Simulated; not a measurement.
# MgNb4O10: field gradients at two levels of theory

Cell: a computed structure from the Materials Project (it need not be an observed phase), atoms as given.

```yaml
crystal:
  lattice:
    - [5.11302, 0.00000, 0.00000]
    - [0.00612, 5.68944, 0.00000]
    - [2.49019, 1.57974, 6.37087]
  atoms:
    - { symbol: Mg, position: [0.23825, 0.34977, 0.05699] }
    - { symbol: Nb, position: [0.87312, 0.27419, 0.74042] }
    - { symbol: Nb, position: [0.59376, 0.19796, 0.33744] }
    - { symbol: Nb, position: [0.13036, 0.73176, 0.27275] }
    - { symbol: Nb, position: [0.39827, 0.79535, 0.68002] }
    - { symbol: O, position: [0.87280, 0.37044, 0.39277] }
    - { symbol: O, position: [0.24831, 0.15029, 0.60377] }
    - { symbol: O, position: [0.13357, 0.63904, 0.59088] }
    - { symbol: O, position: [0.74024, 0.84740, 0.39980] }
    - { symbol: O, position: [0.13593, 0.72779, 0.00031] }
    - { symbol: O, position: [0.89377, 0.24654, 0.01136] }
    - { symbol: O, position: [0.42009, 0.49869, 0.22978] }
    - { symbol: O, position: [0.65503, 0.99920, 0.76938] }
    - { symbol: O, position: [0.55427, 0.48015, 0.78028] }
    - { symbol: O, position: [0.33815, 0.03668, 0.20814] }
```

Atom numbers follow the list; atoms alike are taken as one site, whose name carries the number of the first.

First run. All values are calculated (DFT, PBE, plane waves and PAW, scalar-relativistic, 420 eV cutoff, Γ-centred 6×6×5 k-points, Fermi–Dirac smearing 0.05 eV), not measured.

| site | atom | V_zz (10²¹ V/m²) | η |
| --- | --- | --- | --- |
| Mg | 1 | 1.40 | 0.55 |
| Nb2 | 2 | 8.83 | 0.75 |
| Nb3 | 3 | 8.74 | 0.36 |
| Nb4 | 4 | -7.06 | 0.28 |
| Nb5 | 5 | 5.44 | 0.57 |
| O6 | 6 | -3.02 | 0.77 |
| O7 | 7 | 2.46 | 0.99 |
| O8 | 8 | -3.61 | 0.31 |
| O9 | 9 | -2.74 | 0.96 |
| O10 | 10 | 2.57 | 0.32 |
| O11 | 11 | -2.91 | 0.94 |
| O12 | 12 | 3.82 | 0.68 |
| O13 | 13 | -1.24 | 0.72 |
| O14 | 14 | 2.67 | 0.62 |

Second run. The same atoms and settings, except that the functional is r2SCAN and the cutoff is 500 eV.

Question: Given the first result, estimate the second.

Answer: 

| site | atom | V_zz | η | change of V_zz |
| --- | --- | --- | --- | --- |
| Mg | 1 | 1.44 | 0.57 | +0.04 |
| Nb2 | 2 | 8.98 | 0.77 | +0.15 |
| Nb3 | 3 | 8.90 | 0.34 | +0.16 |
| Nb4 | 4 | -7.02 | 0.28 | +0.04 |
| Nb5 | 5 | 5.63 | 0.56 | +0.19 |
| O6 | 6 | -3.11 | 0.73 | -0.09 |
| O7 | 7 | -2.59 | 0.93 | – |
| O8 | 8 | -3.81 | 0.29 | -0.20 |
| O9 | 9 | -2.88 | 0.90 | -0.14 |
| O10 | 10 | 2.66 | 0.25 | +0.09 |
| O11 | 11 | -2.98 | 0.96 | -0.07 |
| O12 | 12 | 4.09 | 0.66 | +0.27 |
| O13 | 13 | -1.37 | 0.95 | -0.13 |
| O14 | 14 | 2.83 | 0.60 | +0.16 |

The largest change of V_zz along a kept axis is on O12, from 3.82 to 4.09. In per cent, |V_zz| changes by +3 on Mg, -1 to +3 on Nb, +3 to +10 on O (all sites that start above 0.5, bar those whose gradient vanishes or changes sign or whose main axis turns by over 40°). Where |V_zz| stays above 0.1 and the axes keep their order, η moves most on O13, from 0.72 to 0.95. On O7 the largest principal value lies along another axis in the second run, so the two V_zz can't be compared directly. The table leaves out 1 of the 15 sites, with |V_zz| up to 2.51; their tensors move by 0.15 at most along any direction. The statements above cover all sites.

Without spin–orbit coupling (the program notes it for Nb) the gradients can shift by some per cent, and by up to a factor of two, as the program warns.
For the first run: At this cell the principal stresses reach 5 GPa in size with PBE, which can matter for small gradients. The largest force is 0.5 eV/Å, so the atoms aren't at the calculated equilibrium and relaxing them would move these values. With a gap of 0.3 eV under a smearing of 0.05 eV the band edges are partly filled, so small gradients can hang on the smearing and the k-mesh.
For the second run: At this cell the r2SCAN pressure is -9 GPa, so with r2SCAN the cell would shrink if it were relaxed. The entry's cell may itself be off. The largest force is 0.7 eV/Å, so the atoms aren't at the calculated equilibrium and relaxing them would move these values.

Run times: of two timed runs behind this (inputs of 15 atoms), the shorter needed 3.4 min of wall time and the longer 6.8 min, on one thread of Arm Neoverse V1. Launch command: `dft run input.yaml --threads 1 --pin off --max-ram 3072MiB --backend cpu --events-out ev --progress --plain --runs-dir out`. The hosts were shared, and the program was a development build.
